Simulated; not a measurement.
CrGe$_{2}$N$_{4}$ as a free-standing sheet: computed properties

CrGe₂N₄:
```yaml
crystal:
  lattice:
    - [2.96399, 0.00000, 0.00000]
    - [-1.48200, 2.56689, 0.00000]
    - [0.00000, 0.00000, 41.00000]
  atoms:
    - { symbol: N, position: [0.33333, 0.66667, 0.41083] }
    - { symbol: Ge, position: [0.66667, 0.33333, 0.42682] }
    - { symbol: N, position: [0.66667, 0.33333, 0.47261] }
    - { symbol: Cr, position: [0.00000, 0.00000, 0.50000] }
    - { symbol: N, position: [0.66667, 0.33333, 0.52739] }
    - { symbol: Ge, position: [0.66667, 0.33333, 0.57318] }
    - { symbol: N, position: [0.33333, 0.66667, 0.58917] }
```
The layer is periodic in x and y and isolated along z.

Method: plane-wave PAW PBE. Lattice and atoms are relaxed at this level; other levels are named.

**Structure**

| Property | Result |
|---|---|
| In-plane lattice | a = 2.964 Å |
| Distance between the outermost nuclei | 7.31 Å |

**Electronic structure**

| Item | Result |
|---|---|
| Band gap | 0.10 eV (indirect) |
| Valence-band maximum | near Γ, slightly off the Γ–M line, at about 7 % of the Γ–M distance |
| Conduction-band minimum | at K |
| Ionisation potential (Kohn–Sham) | 5.75 eV |
| Electron affinity (Kohn–Sham) | 5.65 eV |
| Electron effective mass, in the valley at K | 0.85 mₑ |
| Electron effective mass with spin–orbit coupling, in the valley at K | band 1: 0.81 mₑ; band 2: 0.89 mₑ |
| Gap with spin–orbit coupling | 0.10 eV |

**Phonons**

| Property | Result |
|---|---|
| Highest zone-centre frequency | 884 cm⁻¹ |
| Dynamical stability at Γ | no clearly imaginary mode |

Space group P-6m2 (MA2Z4 (prismatic core, outer Z over the empty site)-type). The layer was typed in or built on a layer type; whether it exists free-standing was not checked. The cell was relaxed with PBE under the symmetry of its start. The workflow began spin-polarised and lost its moments. The cell computed holds one magnetic atom, so no antiferromagnetic order was within reach. Spin–orbit coupling is left out wherever it is not named.

Potentials: the later of the program's two PAW sets.
